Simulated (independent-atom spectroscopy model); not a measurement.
## BaAl₂Cl₈: ion backscattering

Material: BaAl₂Cl₈, density 2.247 g/cm³ (from a DFT-relaxed cell). Simulated ion backscattering from a thin film (Rutherford cross sections with L'Ecuyer screening, mean atomic weights, no energy loss or resonances); ideal resolution, and atoms about as light as the ion give no peak.

Conditions: 2 MeV ⁴He ions, scattering angle 150°.

```csv
energy (keV),assignment,relative intensity,kinematic factor,cross section (b/sr)
1145,Al,10.5,0.5724,0.242
1310,Cl,72.8,0.6549,0.420
1794,Ba,100.0,0.8969,4.61
```

Problem. How do the shares of the listed intensity compare with the atomic fractions?

Solution. Ba: 54.6 % of the intensity, 9.1 % of the atoms; Cl: 39.7 % of the intensity, 72.7 % of the atoms; Al: 5.7 % of the intensity, 18.2 % of the atoms. The Rutherford cross section grows roughly as Z².
